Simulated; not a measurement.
# Sc5Pb3 and its competing phases

All numbers below come from DFT PBE, scalar-relativistic, plane waves, PAW. All cells share a 420 eV cutoff and Γ-centred k meshes spaced at most about 0.3 Å⁻¹ (about 0.25 or finer for metals, 2π included). Spin is collinear in cells that carry moments; the others ran without spin or lost their moments.

The zero of energy is the elements' standard structures at the same level; no fitted shifts are applied.

These are static total energies at zero pressure. These runs have no spin–orbit coupling, which can matter for Pb. The magnetic state reached may not be the lowest.

The competitors are the elements and 5 reference phases of this chemical system (from databases or known types: Sc3Pb, Sc5Pb3, Sc6Pb5, ScPb, ScPb3), relaxed at the same level; other known phases may be missing.

The candidate was reached from: Fe5Co3 type (Im-3m).

```
Sc Pb
1.0
    -3.64719    3.64719    3.64719
     3.64719   -3.64719    3.64719
     3.64719    3.64719   -3.64719
Sc Pb
5 3
Cartesian
  0.0000 0.0000 0.0000
  1.8236 1.8236 -1.8236
  1.8236 -1.8236 1.8236
  -1.8236 1.8236 1.8236
  1.8236 1.8236 1.8236
  3.6472 0.0000 0.0000
  0.0000 0.0000 3.6472
  0.0000 3.6472 0.0000
```

Question: Is it stable, and against what?

Answer: Not the lowest form: another structure of the same formula lies lower. Its formation energy is -0.228 eV/atom. The lowest competing phase at this composition is this:

```tsv
phase	space group	source	share of atoms	ΔE_f (eV/atom)
Sc5Pb3	P6_3/mcm (No. 193)	COD	1.0000	-0.471
```

The candidate lies 0.24 eV/atom above this phase. The candidate matches no cell in the subsets of the Crystallography Open Database and the Materials Project at hand. A phase this far over the hull is unlikely to be made. It carries parallel moments up to 0.4 μB.
